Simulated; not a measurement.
Monolayer Mo$_{2}$CCl$_{2}$ (M2XT2 MXene (fcc sites)-type, P-3m1 in the vacuum cell, 5 atoms) under equal strain ε along x and y, atoms relaxed, DFT-r²SCAN+D4 with PAW potentials. Strained cells keep size and symmetry, so buckling is not allowed; words on stability below refer to the unstrained layer.

```
ε (%)  tension xx (N/m)
-----  ----------------
-4                    ?
-2                -6.72
0                  0.00
2                  5.67
4                 10.29
```

Question: Fit the shown tensions and predict the withheld one.

Answer: A parabola gives σ = 0.00 + 309.8ε + (-1312)ε² N/m, whose slope estimates C11 + C12. At ε = -0.04 that is -14.49 N/m. The run itself gave -10.24 N/m. The fit fails here because the layer does not change smoothly: its thickness goes from 5.36 Å unstrained to 5.43 Å at -2 %, then jumps to 5.59 Å at -4 %. The small gap seen on the k-mesh at 0 and -2 % is gone there, but it is gone at +4 % too, where thickness and tension still change smoothly, so the loss of the gap alone does not explain the jump. Points on one side of such a change do not predict the other.

The layer was typed in or built on a layer type; whether it exists free-standing was not checked. Symmetry was held in the r²SCAN+D4 relaxation; whether a distortion lowers the energy is not shown. No spin polarisation was allowed.

Potentials: the later of the program's two PAW sets.
